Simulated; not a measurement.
YCuO2:
Space group R-3m, hexagonal axes (No. 166); a = 3.533 Å, b = 3.533 Å, c = 17.000 Å, α = 90.00°, β = 90.00°, γ = 120.00°

| atom | site | symmetry | x | y | z |
|---|---|---|---|---|---|
| Y | 3b | -3m | 0.0000 | 0.0000 | 0.5000 |
| Cu | 3a | -3m | 0.0000 | 0.0000 | 0.0000 |
| O | 6c | 3m | 0.0000 | 0.0000 | 0.1064 |
(The calculation used a cell of 4 atoms; values per cell refer to that cell.)

Relaxed at zero pressure with plane-wave PAW r²SCAN.

The volume is lowered by 6 % and shape and atoms relax at that volume. What pressure results, and how do the axes share the change?

8.7 GPa; a -2.6 %, b -2.6 %, c -0.9 %; the energy rises by 24 meV/atom.

Give the new structure.


Space group R-3m, hexagonal axes (No. 166); a = b = 3.4406 Å, c = 16.8466 Å, α = β = 90.00°, γ = 120.00°

```tsv
atom	site	symmetry	x	y	z
Y	3b	-3m	0.0000	0.0000	0.5000
Cu	3a	-3m	0.0000	0.0000	0.0000
O	6c	3m	0.0000	0.0000	0.1058
```

The phase is kept; no other phase was compared at this pressure.

The first step of the workflow began from a Materials Project structure, measured or hypothetical; the Crystallography Open Database copy checked does not list it. Its standing as an ambient phase is unchecked. Symmetry was held in the r²SCAN relaxation; its stability against distortions is not shown here. No spin polarisation was allowed. No Hubbard U is applied.

Potentials: the later of the program's two PAW sets.
